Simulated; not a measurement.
Input:

Input:
```yaml
crystal:
  lattice:
    - [1.9128630208, 1.10439198, 3.273856]
    - [-1.9128630208, 1.10439198, 3.273856]
    - [0.0, -2.20878396, 3.273856]
  atoms:
    - { symbol: Mg, position: [0.2376, 0.2376, 0.2376] }
    - { symbol: Se, position: [0.7624, 0.7624, 0.7624] }
kpoints:
  mp_grid: { grid: [8, 8, 8] }
hamiltonian:
  xc: r2scan
  pseudopotentials: { kind: paw }
scf:
  occupations: { method: gaussian, width: 0.05 }
relax:
  f_tol: 0.02
  max_steps: 150
  cell: {}
output: { eigenvalues: true }
```

Output (shortened):

```
Pseudopotential: Mg, paw, valence charge 10
Pseudopotential: Se, paw, valence charge 16
Functional definition: r2SCAN
Crystal: 2 atoms, lattice volume = 41.497 Å³
Basis set: ecut = 500 eV, 1031 PW (Γ), exchange–correlation on 120×120×120 points (64 copies of the dense FFT grid, shifted against one another)
Bands: 17, of which v1, the nominal top of the filled ones, is band 13 counted from 1 (12 counted from 0)
Symmetry: 6 space group operations
Space group: R3m (ITA 160), of the structure as read, at distance tolerance 3.5e-5 Å
k-points: 65 of 512 (time reversal used)
SCF iter   1: F=—  HF=-7407.337674 eV  |F-HF|=—  |Δ(HF+E_count)|=         —  Δρ=6.54e-3  dr2=1.31e-2  dr2_τ=7.53e-3  ethr=1.77e-3  ⟨swp⟩=5.9  Hψ=5534  notcnv=0
preconditioner: auto → none
SCF iter   2: F=—  HF=-7407.373889 eV  |F-HF|=—  |Δ(HF+E_count)|=   3.62e-2  Δρ=2.39e-3  dr2=1.71e-3  dr2_τ=8.53e-5  ethr=5.04e-5  ⟨swp⟩=2.0  Hψ=2730  notcnv=0
SCF iter   3: F=—  HF=-7407.374278 eV  |F-HF|=—  |Δ(HF+E_count)|=   3.89e-4  Δρ=6.20e-4  dr2=1.13e-4  dr2_τ=4.50e-6  ethr=6.58e-6  ⟨swp⟩=3.0  Hψ=1954  notcnv=0
SCF iter   4: F=—  HF=-7407.374315 eV  |F-HF|=—  |Δ(HF+E_count)|=   3.66e-5  Δρ=1.36e-4  dr2=4.93e-6  dr2_τ=1.45e-7  ethr=4.36e-7  ⟨swp⟩=2.2  Hψ=1455  notcnv=0
SCF iter   5: F=—  HF=-7407.374316 eV  |F-HF|=—  |Δ(HF+E_count)|=   1.71e-6  Δρ=2.38e-5  dr2=4.04e-7  dr2_τ=1.89e-8  ethr=1.90e-8  ⟨swp⟩=2.0  Hψ=1445  notcnv=0
SCF iter   6: F=-7407.374316 eV  HF=-7407.374316 eV  |F-HF|=1.23e-8  |Δ(HF+E_count)|=   8.14e-8  Δρ=6.12e-6  dr2=1.03e-8  dr2_τ=5.73e-10  ethr=3.85e-10  ⟨swp⟩=5.3  Hψ=4591  notcnv=0
SCF 1 converged in 6 iterations: F = -7407.374316 eV  dr2 = 1.03e-8
relax step   1: F+E_penalty+E_count = -7407.37431634 eV  Δ(F+E_penalty+E_count) = +0.000e0 eV  max|allowed force component| = 5.100e-1 eV/Å  Δτ_max = 0.0000 Å  P = +0.724 GPa  Ω = 41.497 Å³  (6 SCF iters, dr2 threshold 1.00e-7 eV, accepted)
Crystal: 2 atoms, lattice volume = 40.775 Å³
Basis set: ecut = 500 eV, 1025 PW (Γ), exchange–correlation on 120×120×120 points (64 copies of the dense FFT grid, shifted against one another)
iter 1 solved again at ethr=7.42e-5 eV; its pass at ethr=3.10e-3 eV (dr2=1.93e-2 eV) is discarded
SCF iter   1: F=—  HF=-7407.412193 eV  |F-HF|=—  |Δ(HF+E_count)|=         —  Δρ=7.89e-3  dr2=1.95e-2  dr2_τ=2.64e-2  ethr=7.42e-5  ⟨swp⟩=1.0  Hψ=7059  notcnv=0
preconditioner: auto → none
SCF iter   2: F=—  HF=-7407.433266 eV  |F-HF|=—  |Δ(HF+E_count)|=   2.11e-2  Δρ=3.59e-3  dr2=2.95e-3  dr2_τ=1.39e-4  ethr=7.42e-5  ⟨swp⟩=2.2  Hψ=2223  notcnv=0
SCF iter   3: F=—  HF=-7407.434183 eV  |F-HF|=—  |Δ(HF+E_count)|=   9.17e-4  Δρ=4.54e-4  dr2=2.87e-5  dr2_τ=2.54e-6  ethr=1.14e-5  ⟨swp⟩=2.0  Hψ=2197  notcnv=0
SCF iter   4: F=—  HF=-7407.434287 eV  |F-HF|=—  |Δ(HF+E_count)|=   1.03e-4  Δρ=1.64e-4  dr2=3.84e-6  dr2_τ=2.00e-7  ethr=1.11e-7  ⟨swp⟩=2.0  Hψ=1950  notcnv=0
SCF iter   5: F=—  HF=-7407.434298 eV  |F-HF|=—  |Δ(HF+E_count)|=   1.13e-5  Δρ=3.22e-5  dr2=5.85e-7  dr2_τ=4.61e-8  ethr=1.48e-8  ⟨swp⟩=2.0  Hψ=1950  notcnv=0
SCF iter   6: F=-7407.434297 eV  HF=-7407.434297 eV  |F-HF|=3.19e-9  |Δ(HF+E_count)|=   4.28e-7  Δρ=5.73e-6  dr2=6.32e-9  dr2_τ=7.28e-10  ethr=7.69e-10  ⟨swp⟩=6.0  Hψ=5350  notcnv=0
SCF 2 converged in 6 iterations: F = -7407.434297 eV  dr2 = 6.32e-9
relax step   2: F+E_penalty+E_count = -7407.43429737 eV  Δ(F+E_penalty+E_count) = -5.998e-2 eV  max|allowed force component| = 2.931e-1 eV/Å  Δτ_max = 0.0559 Å  P = +0.708 GPa  Ω = 40.775 Å³  energy of the carried Pulay correction = +7.287e-5 eV  (6 SCF …
Crystal: 2 atoms, lattice volume = 41.046 Å³
iter 1 solved again at ethr=3.18e-5 eV; its pass at ethr=3.10e-3 eV (dr2=8.26e-3 eV) is discarded
SCF iter   1: F=—  HF=-7407.447689 eV  |F-HF|=—  |Δ(HF+E_count)|=         —  Δρ=5.40e-3  dr2=8.30e-3  dr2_τ=1.20e-2  ethr=3.18e-5  ⟨swp⟩=1.7  Hψ=6334  notcnv=0
preconditioner: auto → none
SCF iter   2: F=—  HF=-7407.452075 eV  |F-HF|=—  |Δ(HF+E_count)|=   4.39e-3  Δρ=2.38e-3  dr2=1.21e-3  dr2_τ=5.86e-5  ethr=3.18e-5  ⟨swp⟩=2.0  Hψ=1826  notcnv=0
SCF iter   3: F=—  HF=-7407.452450 eV  |F-HF|=—  |Δ(HF+E_count)|=   3.74e-4  Δρ=2.90e-4  dr2=9.80e-6  dr2_τ=1.35e-6  ethr=4.64e-6  ⟨swp⟩=2.0  Hψ=2031  notcnv=0
SCF iter   4: F=—  HF=-7407.452492 eV  |F-HF|=—  |Δ(HF+E_count)|=   4.23e-5  Δρ=8.13e-5  dr2=9.08e-7  dr2_τ=5.61e-8  ethr=3.77e-8  ⟨swp⟩=2.0  Hψ=1950  notcnv=0
SCF iter   5: F=-7407.452494 eV  HF=-7407.452494 eV  |F-HF|=5.41e-8  |Δ(HF+E_count)|=   2.46e-6  Δρ=1.15e-5  dr2=6.68e-8  dr2_τ=4.97e-9  ethr=7.69e-10  ⟨swp⟩=6.8  Hψ=5759  notcnv=0
SCF 3 converged in 5 iterations: F = -7407.452494 eV  dr2 = 6.68e-8
relax step   3: F+E_penalty+E_count = -7407.45249423 eV  Δ(F+E_penalty+E_count) = -1.820e-2 eV  max|allowed force component| = 1.060e-1 eV/Å  Δτ_max = 0.0413 Å  P = -0.072 GPa  Ω = 41.046 Å³  energy of the carried Pulay correction = +4.540e-5 eV  (5 SCF …
Crystal: 2 atoms, lattice volume = 40.960 Å³
Basis set: ecut = 500 eV, 1037 PW (Γ), exchange–correlation on 120×120×120 points (64 copies of the dense FFT grid, shifted against one another)
iter 1 solved again at ethr=1.11e-5 eV; its pass at ethr=3.10e-3 eV (dr2=2.89e-3 eV) is discarded
SCF iter   1: F=—  HF=-7407.454347 eV  |F-HF|=—  |Δ(HF+E_count)|=         —  Δρ=3.19e-3  dr2=2.94e-3  dr2_τ=4.16e-3  ethr=1.11e-5  ⟨swp⟩=2.0  Hψ=6976  notcnv=0
preconditioner: auto → none
SCF iter   2: F=—  HF=-7407.455694 eV  |F-HF|=—  |Δ(HF+E_count)|=   1.35e-3  Δρ=1.40e-3  dr2=4.20e-4  dr2_τ=2.14e-5  ethr=1.11e-5  ⟨swp⟩=2.0  Hψ=1732  notcnv=0
SCF iter   3: F=—  HF=-7407.455824 eV  |F-HF|=—  |Δ(HF+E_count)|=   1.31e-4  Δρ=1.74e-4  dr2=3.34e-6  dr2_τ=4.68e-7  ethr=1.62e-6  ⟨swp⟩=2.0  Hψ=1914  notcnv=0
SCF iter   4: F=—  HF=-7407.455839 eV  |F-HF|=—  |Δ(HF+E_count)|=   1.51e-5  Δρ=4.33e-5  dr2=2.85e-7  dr2_τ=1.61e-8  ethr=7.69e-10  ⟨swp⟩=7.0  Hψ=6272  notcnv=0
SCF iter   5: F=-7407.455840 eV  HF=-7407.455840 eV  |F-HF|=8.15e-8  |Δ(HF+E_count)|=   6.55e-7  Δρ=9.58e-6  dr2=5.61e-8  dr2_τ=3.64e-9  ethr=7.69e-10  ⟨swp⟩=5.3  Hψ=4998  notcnv=0
SCF 4 converged in 5 iterations: F = -7407.455840 eV  dr2 = 5.61e-8
relax step   4: F+E_penalty+E_count = -7407.45583989 eV  Δ(F+E_penalty+E_count) = -3.346e-3 eV  max|allowed force component| = 2.261e-3 eV/Å  Δτ_max = 0.0241 Å  P = +0.009 GPa  Ω = 40.960 Å³  energy of the carried Pulay correction = +5.402e-5 eV  (5 SCF …
Crystal: 2 atoms, lattice volume = 40.960 Å³
iter 1 solved again at ethr=1.43e-7 eV; its pass at ethr=3.10e-3 eV (dr2=3.72e-5 eV) is discarded
SCF iter   1: F=—  HF=-7407.455758 eV  |F-HF|=—  |Δ(HF+E_count)|=         —  Δρ=7.96e-5  dr2=8.76e-8  dr2_τ=1.18e-7  ethr=1.43e-7  ⟨swp⟩=2.9  Hψ=8093  notcnv=0
preconditioner: auto → none
SCF iter   2: F=—  HF=-7407.455781 eV  |F-HF|=—  |Δ(HF+E_count)|=   2.33e-5  Δρ=3.97e-5  dr2=1.59e-8  dr2_τ=1.68e-7  ethr=3.37e-10  ⟨swp⟩=2.0  Hψ=1950  notcnv=0
SCF iter   3: F=—  HF=-7407.455788 eV  |F-HF|=—  |Δ(HF+E_count)|=   7.19e-6  Δρ=1.18e-5  dr2=2.45e-9  dr2_τ=1.47e-8  ethr=6.13e-11  ⟨swp⟩=2.0  Hψ=1479  notcnv=0
SCF iter   4: F=—  HF=-7407.455789 eV  |F-HF|=—  |Δ(HF+E_count)|=   7.01e-7  Δρ=6.82e-7  dr2=1.22e-10  dr2_τ=1.03e-11  ethr=9.43e-12  ⟨swp⟩=2.0  Hψ=1950  notcnv=0
SCF iter   5: F=-7407.455789 eV  HF=-7407.455789 eV  |F-HF|=3.37e-11  |Δ(HF+E_count)|=  5.06e-10  Δρ=1.86e-7  dr2=1.16e-11  dr2_τ=7.29e-13  ethr=1.00e-12  ⟨swp⟩=6.0  Hψ=4598  notcnv=0
SCF 5 converged in 5 iterations: F = -7407.455789 eV  dr2 = 1.16e-11
relax step   5: F+E_penalty+E_count = -7407.45578874 eV  Δ(F+E_penalty+E_count) = +5.114e-5 eV  max|allowed force component| = 2.227e-3 eV/Å  Δτ_max = 0.0000 Å  P = +0.008 GPa  Ω = 40.960 Å³  stress off target by 3.81e-2 GPa  SCF on the basis re-selected at …
basis re-selected at this cell: Δ(F+E_penalty+E_count) = +5.114e-5 eV, ΔP = -0.001 GPa vs the last step
the relaxation is at rest under the 6 symmetry operations that the run kept from its start: a minimum is not shown …
SCF converged after 5 iterations
Stability not checked: this state was not tested for a lower state beside it, because too few of the mixer's solves of this state at the end of the SCF gave a …
Free energy (F): -7407.455789 eV
Harris-Foulkes:  -7407.455789 eV  (|F-HF|=3.37e-11)
Internal energy: -7407.455789 eV  (E = F + TS)
E sigma→0 (E₀):  -7407.455789 eV
Fermi energy:    8.603841 eV
--- Per-component energies (eV) ---
  E_band       = -731.287944
  E_kinetic    = 196.880561
  E_local      = -3842.401553  (includes V_loc(G=0)·N_el)
  E_nonlocal   = -500.839708
  E_hartree    = 1695.544127
  E_xc         = -127.226421
  E_vxc        = -147.343049  (∫ρ·V_xc dr)
  E_paw        = -2221.177403  (= ΣΔE_a)
  E_vpaw       = 163.638180  (= ΣTr[D̂ρ^β])
  E_aug_tail   = -0.000209  (compensation charges beyond the density's cutoff)
  E_vtau       = 7.689517  (kinetic-family band-sum trace: ∫τ·v_τ [+ j·A + Jᵃ·Aᵃ] dr)
  E_ewald      = -2606.444206
  E_core_change = -1.790978  (= ΣΔE_core)
  E_smearing   =  0.000000  (= −TS)
  E_closure    = 0.000000  (closes the sum)
  Σ components = -7407.455789   (vs F -7407.455789, Δ=0.00e0)
  [band-id]    e_kinetic+e_local+e_nonlocal+2·e_hartree+e_vxc+e_vpaw+e_augmentation_tail+e_vtau = -731.288005   (vs E_band -731.287944, Δ=-6.16e-5)
--- Forces (eV/Å), atoms counted from 1 ---
  atom   1  Mg     0.00000000     0.00000000     0.00222858
  atom   2  Se     0.00000000     0.00000000    -0.00222503
  max |Σ_I F_I| component: 3.55e-6 eV/Å
--- Stress (GPa, compression-positive) ---
       -0.007238       0.000000       0.000000
        0.000000      -0.007238       0.000000
        0.000000       0.000000       0.038145
  P = ⅓ Tr σ = 0.0079 GPa (0.079 kbar)
--- Band table (eV; the first three rows and the last of 65) ---
  k-point 0: bands = ["-70.8721", "-39.4833", "-39.4833", "-39.4760", "-39.4760", "-39.4759", "-35.9699", "-35.9698", "-35.9698", "-5.9597", "7.3624", "7.3624", "7.3670", "10.8041", "15.3916", "15.3916", "15.3994"]
  k-point 1: bands = ["-70.8721", "-39.4833", "-39.4833", "-39.4760", "-39.4760", "-39.4759", "-35.9703", "-35.9699", "-35.9698", "-5.8239", "6.2274", "7.2598", "7.2636", "11.6956", "15.1130", "15.6276", "15.6336"]
  k-point 2: bands = ["-70.8720", "-39.4834", "-39.4834", "-39.4759", "-39.4759", "-39.4757", "-35.9715", "-35.9699", "-35.9698", "-5.4612", "4.4262", "7.0361", "7.0393", "12.2210", "15.0740", "15.0772", "15.8866"]
  k-point 64: bands = ["-70.8720", "-39.4835", "-39.4835", "-39.4757", "-39.4756", "-39.4756", "-35.9732", "-35.9698", "-35.9698", "-4.8209", "2.4587", "6.7619", "6.7619", "11.8776", "14.0836", "14.0836", "16.9740"]
--- Relaxed structure (4 steps of the walk, 4 accepted, 1 SCFs on fresh bases) ---
  F+E_penalty+E_count = -7407.45578874 eV   max|allowed force component| = 2.227e-3 eV/Å   (the final SCF, on the basis selected at the relaxed cell)
  cell:  # Å, volume = 40.9604 Å³
    - [1.934925619550291, 1.117129827309264, 3.1582411440268006]
    - [-1.934925619550291, 1.117129827309264, 3.1582411440268006]
    - [0.0, -2.234259654618528, 3.1582411440268006]
  atoms:
    - { symbol: Mg, position: [0.24994840427319065, 0.24994840427319065, 0.24994840427319065] }
    - { symbol: Se, position: [0.7500515957268092, 0.7500515957268092, 0.7500515957268092] }
```

Cost: roughly 30 core-seconds on shared cores.

The start is a hypothetical rhombohedral cell of the α-GeTe type (R3m). The r²SCAN relaxation held that symmetry and ended, within its tolerances, at rock salt (Fm-3m). Spin–orbit coupling is left out wherever it is not named.

Potentials: the later of the program's two PAW sets.

The program is a plane-wave DFT code.
